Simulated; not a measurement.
**Step by step: ThRh3, 15 steps of 3.0 fs from 800 K**

The calculation used DFT, PBEsol, all-electron LAPW, scalar-relativistic.

Command: `dft run input.yaml --threads 2 --pin off --max-ram 6144MiB --backend cpu --events-out ev --progress --plain --runs-dir out` The run took 34 min on 2 threads of AMD EPYC 7R43 64-Core Processor (Zen 3), on a shared host, peak memory 0.98 GiB.

```yaml
crystal:
  lattice:
    - [4.139, 0.0, 0.0]
    - [0.0, 4.139, 0.0]
    - [0.0, 0.0, 4.139]
  atoms:
    - { symbol: Th, position: [0.0, 0.0, 0.0] }
    - { symbol: Rh, position: [0.0, 0.5, 0.5] }
    - { symbol: Rh, position: [0.5, 0.0, 0.5] }
    - { symbol: Rh, position: [0.5, 0.5, 0.0] }
kpoints:
  mp_grid: { grid: [5, 5, 5] }
scf:
  occupations: { method: fermi_dirac, width: 0.08 }
hamiltonian:
  xc: pbesol
  pseudopotentials: { kind: all_electron, lapw: { basis_error: 0.001 } }
output:
  forces: true
  stress: true
md:
  timestep: 3.0
  n_steps: 15
  ensemble: nvt_langevin
  temperature: 800
  initial_velocities: maxwell_boltzmann
  seed: 574740
```

Spin polarisation is left out, and whether a magnetic state lies lower isn't shown here.

Spin–orbit coupling is left out, though it moves levels of the heavy atoms by tenths of an eV or more.

The cell comes from COD entry 1537939, which wasn't checked; take it as a given geometry.

Each frame lists Cartesian positions (Å) and forces (eV/Å). Free energies count from the first step, -1109497.4303 eV.

Step 0 (t = 0.0 fs): E = 0.0 meV, T = 600 K

```
Th    0.0000    0.0000    0.0000     0.000   0.000   0.000
Rh    0.0000    2.0695    2.0695     0.000   0.000   0.000
Rh    2.0695    0.0000    2.0695     0.000   0.000   0.000
Rh    2.0695    2.0695    0.0000     0.000   0.000   0.000
```

Step 1 (t = 3.0 fs): E = +2.3 meV, T = 792 K

```
Th    0.0046    0.0019    0.0028    -0.082   0.003  -0.043
Rh    0.0059    2.0750    2.0583    -0.054  -0.056   0.098
Rh    2.0679   -0.0123    2.0738     0.024   0.066  -0.028
Rh    2.0571    2.0697    0.0029     0.111  -0.013  -0.026
```

Step 2 (t = 6.0 fs): E = +9.8 meV, T = 865 K

```
Th    0.0105    0.0045    0.0053    -0.164  -0.010  -0.098
Rh    0.0127    2.0777    2.0439    -0.107  -0.094   0.222
Rh    2.0669   -0.0257    2.0776     0.054   0.132  -0.051
Rh    2.0466    2.0695    0.0083     0.218  -0.028  -0.072
```

Step 3 (t = 9.0 fs): E = +22.9 meV, T = 1035 K

```
Th    0.0177    0.0085    0.0076    -0.247  -0.050  -0.163
Rh    0.0206    2.0753    2.0271    -0.163  -0.091   0.363
Rh    2.0669   -0.0389    2.0805     0.084   0.187  -0.072
Rh    2.0373    2.0700    0.0141     0.326  -0.046  -0.128
```

Step 4 (t = 12.0 fs): E = +42.1 meV, T = 997 K

```
Th    0.0248    0.0125    0.0122    -0.323  -0.098  -0.245
Rh    0.0297    2.0698    2.0100    -0.222  -0.063   0.516
Rh    2.0685   -0.0514    2.0838     0.108   0.234  -0.089
Rh    2.0284    2.0713    0.0192     0.437  -0.073  -0.182
```

Step 5 (t = 15.0 fs): E = +67.9 meV, T = 1110 K

```
Th    0.0328    0.0160    0.0184    -0.399  -0.138  -0.335
Rh    0.0388    2.0648    1.9932    -0.281  -0.037   0.678
Rh    2.0716   -0.0628    2.0879     0.124   0.279  -0.103
Rh    2.0197    2.0733    0.0248     0.556  -0.104  -0.240
```

Step 6 (t = 18.0 fs): E = +99.5 meV, T = 1055 K

```
Th    0.0421    0.0203    0.0249    -0.477  -0.185  -0.426
Rh    0.0461    2.0597    1.9767    -0.331  -0.006   0.842
Rh    2.0760   -0.0740    2.0920     0.135   0.322  -0.116
Rh    2.0123    2.0755    0.0307     0.673  -0.132  -0.300
```

Step 7 (t = 21.0 fs): E = +133.9 meV, T = 1150 K

```
Th    0.0532    0.0255    0.0316    -0.552  -0.238  -0.512
Rh    0.0513    2.0542    1.9625    -0.364   0.038   0.993
Rh    2.0833   -0.0838    2.0962     0.130   0.359  -0.123
Rh    2.0064    2.0785    0.0367     0.786  -0.159  -0.358
```

Step 8 (t = 24.0 fs): E = +170.8 meV, T = 1035 K

```
Th    0.0649    0.0300    0.0389    -0.615  -0.283  -0.597
Rh    0.0549    2.0485    1.9487    -0.382   0.087   1.141
Rh    2.0930   -0.0915    2.1013     0.108   0.387  -0.137
Rh    2.0025    2.0826    0.0415     0.889  -0.191  -0.407
```

Step 9 (t = 27.0 fs): E = +208.4 meV, T = 1090 K

```
Th    0.0756    0.0342    0.0467    -0.652  -0.320  -0.696
Rh    0.0577    2.0445    1.9336    -0.385   0.125   1.295
Rh    2.1042   -0.0987    2.1058     0.077   0.416  -0.148
Rh    2.0026    2.0867    0.0447     0.960  -0.221  -0.451
```

Step 10 (t = 30.0 fs): E = +247.2 meV, T = 1127 K

```
Th    0.0862    0.0397    0.0549    -0.670  -0.366  -0.796
Rh    0.0610    2.0425    1.9194    -0.382   0.151   1.444
Rh    2.1171   -0.1065    2.1097     0.039   0.447  -0.149
Rh    2.0056    2.0892    0.0490     1.013  -0.232  -0.499
```

Step 11 (t = 33.0 fs): E = +285.9 meV, T = 907 K

```
Th    0.0967    0.0462    0.0626    -0.689  -0.427  -0.884
Rh    0.0634    2.0409    1.9078    -0.377   0.178   1.575
Rh    2.1290   -0.1147    2.1137     0.005   0.477  -0.148
Rh    2.0087    2.0901    0.0540     1.061  -0.227  -0.543
```

Step 12 (t = 36.0 fs): E = +323.5 meV, T = 657 K

```
Th    0.1060    0.0517    0.0692    -0.711  -0.470  -0.961
Rh    0.0648    2.0416    1.8975    -0.374   0.182   1.690
Rh    2.1387   -0.1231    2.1174    -0.022   0.512  -0.147
Rh    2.0105    2.0910    0.0584     1.107  -0.224  -0.582
```

Step 13 (t = 39.0 fs): E = +359.7 meV, T = 537 K

```
Th    0.1136    0.0557    0.0749    -0.730  -0.499  -1.027
Rh    0.0674    2.0449    1.8872    -0.385   0.163   1.803
Rh    2.1460   -0.1297    2.1219    -0.035   0.540  -0.156
Rh    2.0123    2.0895    0.0627     1.150  -0.203  -0.620
```

Step 14 (t = 42.0 fs): E = +392.5 meV, T = 401 K

```
Th    0.1191    0.0591    0.0804    -0.739  -0.529  -1.086
Rh    0.0703    2.0493    1.8775    -0.400   0.138   1.915
Rh    2.1515   -0.1333    2.1275    -0.041   0.552  -0.173
Rh    2.0146    2.0856    0.0675     1.180  -0.160  -0.656
```

Step 15 (t = 45.0 fs): E = +420.9 meV, T = 378 K

```
Th    0.1232    0.0617    0.0863    -0.733  -0.556  -1.141
Rh    0.0711    2.0532    1.8695    -0.399   0.116   2.014
Rh    2.1576   -0.1354    2.1336    -0.062   0.556  -0.191
Rh    2.0173    2.0813    0.0718     1.194  -0.116  -0.682
```

(1) What is the mean temperature over the last 8 frames?

Answers

(1) 766 K; so short a run of so small a cell isn't equilibrated.
